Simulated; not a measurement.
InGaP$_{2}$:
```
CELL_PARAMETERS angstrom
      1.98198     1.14430     6.50410
     -1.98198     1.14430     6.50410
      0.00000    -2.28859     6.50410
ATOMIC_POSITIONS crystal
  In 0.49924 0.49924 0.49924
  Ga 0.99998 0.99998 0.99998
  P  0.88069 0.88069 0.88069
  P  0.37010 0.37010 0.37010
```

Relaxed with LDA. Special points in fractions of this cell's reciprocal vectors: Γ (0.000, 0.000, 0.000); T (0.500, 0.500, 0.500); H2 (0.813, 0.187, 0.500); H0 (0.500, -0.187, 0.187); L (0.500, 0.000, 0.000); S0 (0.344, -0.344, 0.000); S2 (0.656, 0.000, 0.344); F (0.500, 0.000, 0.500).

### Question
List the band energies nearest the valence-band maximum at these points for LDA in a plane-wave PAW code.

### Answer
In eV from the valence-band maximum; about four levels below and three above (degenerate sets whole), none deeper than 8.9 eV; points with the same levels are listed once.

```json
[
 {"k": "Γ", "below": "-1.31 -1.31 -0.23 0.00 0.00", "above": "0.68 1.64 3.66 3.66"},
 {"k": "T", "below": "-1.09 -1.09 -0.41 -0.41", "above": "1.14 2.36 4.16 4.16"},
 {"k": "H2", "below": "-3.91 -3.58 -2.30 -2.08", "above": "2.42 2.55 4.73"},
 {"k": "L", "below": "-3.33 -3.19 -2.36 -1.76", "above": "1.80 2.73 4.34"},
 {"k": "S0", "below": "-4.04 -3.50 -2.43 -2.05", "above": "2.17 3.48 4.00"},
 {"k": "F", "below": "-2.77 -2.75 -1.24 -1.11", "above": "1.13 1.46 1.85"}
]
```

Space group R3m. The first step of the workflow began from a Materials Project structure, measured or hypothetical; the Crystallography Open Database copy checked does not list it. With In and Ga taken as one species the cell has the higher symmetry F-43m, so it may be an ordered model of a mixed-site phase. Whether it is the stable phase at ambient conditions was not checked. The LDA relaxation kept the symmetry of its start; of distortions, only those at the zone centre were tested. Spin–orbit coupling is left out wherever it is not named.

Potentials: the later of the program's two PAW sets.
